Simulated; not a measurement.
CdAg across functionals

```
CELL_PARAMETERS angstrom
3.35272 0.00000 0.00000
0.00000 3.35272 0.00000
0.00000 0.00000 3.35272
ATOMIC_POSITIONS crystal
Cd 0.50000 0.50000 0.50000
Ag 0.00000 0.00000 0.00000
```

Atom numbers follow the list: Cd1, Ag2.

Structure from Materials Project entry mp-2642 (possibly hypothetical), not relaxed further.

One fixed cell is solved with several functionals by PAW (frozen-core files), scalar-relativistically. A positive pressure means that the functional wants a larger cell.

The PAW files were made with PBE; their cores are remade for each functional.


Cutoffs: r²SCAN 500 eV, LDA 420 eV, PBEsol 420 eV, PBE 420 eV.

```
setting  P (GPa)  lowest level at Γ above −25 eV, from the valence-band top or, without a gap, the Fermi level (eV)
 r²SCAN    -0.69                                                                                              -9.84
    LDA    -7.36                                                                                              -9.23
 PBEsol    -3.53                                                                                              -9.23
    PBE     2.33                                                                                              -9.32
```

Timing: 4 timed runs behind this (inputs of 2 atoms) needed 8.3 to 21 s of wall time each, on one thread of Arm Neoverse N1 or Arm Neoverse V1. Launch command: `dft run input.yaml --threads 1 --pin off --max-ram 2048MiB --backend cpu --events-out ev --progress --plain --runs-dir out`. The hosts were shared, so the times are rough. The program was a development build.
